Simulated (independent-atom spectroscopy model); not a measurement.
## X-ray reflectivity of GaAs / InP

Calculated: specular X-ray reflectivity by Parratt recursion with Névot-Croce roughness and Henke factors; no beam divergence or background; θ is the grazing angle of incidence, not 2θ. Photon energy 8047.8 eV; layers from the top.

| layer | density (g/cm³) | thickness (nm) | roughness of its top (nm) |
| --- | --- | --- | --- |
| GaAs | 5.15 | 47.4 | 0.68 |
| InP | 4.81 | substrate | 0.19 |

(θ (°), log₁₀ R): (0.070, -0.01), (0.090, -0.01), (0.110, -0.01), (0.130, -0.01), (0.150, -0.02), (0.170, -0.02), (0.190, -0.02), (0.210, -0.03), (0.230, -0.03), (0.250, -0.04), (0.270, -0.05), (0.290, -0.08), (0.310, -0.37), (0.330, -0.67), (0.350, -1.03), (0.370, -1.10), (0.390, -1.32), (0.410, -1.50), (0.430, -1.53), (0.450, -1.69), (0.470, -1.87), (0.490, -1.90), (0.510, -1.95), (0.530, -2.12), (0.550, -2.23), (0.570, -2.24), (0.590, -2.30), (0.610, -2.45), (0.630, -2.55), (0.650, -2.54), (0.670, -2.59), (0.690, -2.73), (0.710, -2.84), (0.730, -2.82), (0.750, -2.84), (0.770, -2.97), (0.790, -3.09), (0.810, -3.10), (0.830, -3.08), (0.850, -3.18), (0.870, -3.32), (0.890, -3.36), (0.910, -3.32), (0.930, -3.37), (0.950, -3.52), (0.970, -3.61), (0.990, -3.57), (1.010, -3.57), (1.030, -3.68), (1.050, -3.83), (1.070, -3.83), (1.090, -3.78), (1.110, -3.84), (1.130, -4.00), (1.150, -4.08), (1.170, -4.02), (1.190, -4.01), (1.210, -4.14), (1.230, -4.30), (1.250, -4.28)

The reflectivity stays below one half from 0.31° on. Away from its ends the grid shows 4 minima deeper than 0.02 in log₁₀ R, and log₁₀ R is -4.3 at 1.25°.
